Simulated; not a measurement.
Relaxed TiPbO3 (cubic perovskite):

```yaml
crystal:
  lattice:
    - [3.93551, 0.00000, 0.00000]
    - [0.00000, 3.93551, 0.00000]
    - [0.00000, 0.00000, 3.93551]
  atoms:
    - { symbol: Pb, position: [0.00000, 0.00000, 0.00000] }
    - { symbol: Ti, position: [0.50000, 0.50000, 0.50000] }
    - { symbol: O, position: [0.00000, 0.50000, 0.50000] }
    - { symbol: O, position: [0.50000, 0.50000, 0.00000] }
    - { symbol: O, position: [0.50000, 0.00000, 0.50000] }
```

In this cell atom 5 (O, nearest neighbour Ti at 1.968 Å; its periodic images, 3.9 Å or more away, move with it) is moved by s along Cartesian x, unit vector (1.000, 0.000, 0.000); all other atoms and the cell stay fixed.

Computed with r2SCAN (plane waves to 500 eV, PAW, scalar-relativistic). k mesh 7×7×7 (Γ-centred), Fermi-Dirac smearing 0.05 eV. E stands for the smeared free energy. Spin-orbit coupling is left out, though Pb is heavy. The PAW data are the program's earlier set. This is a high-temperature form of TiPbO3. TiPbO3 is run without spin polarisation. TiPbO3 was relaxed with its symmetry unable to fall. ΔE is measured from the undisplaced structure.

```csv
s (Å),ΔE (meV/cell)
-0.590,749
-0.472,454
-0.354,withheld
-0.236,103
-0.118,25
0.000,0
0.118,25
0.236,103
0.354,withheld
0.472,454
0.590,749
```

Fit an even polynomial form (powers 2, 4) to the given rows and predict ΔE at s = -0.354.

Least squares on the 9 given rows: ΔE = (1822)·s² + (949.5)·s⁴, in meV/cell with s in Å; root-mean-square residual 0.9 meV/cell. At -0.354 the fit gives 243 meV/cell; the calculation gives 243 meV/cell, the same to the digits shown. The quadratic term alone would give 228 meV/cell.

(For displaced atoms, the force is minus the slope of the energy, and its curvature is a force constant, which sets phonon frequencies.)
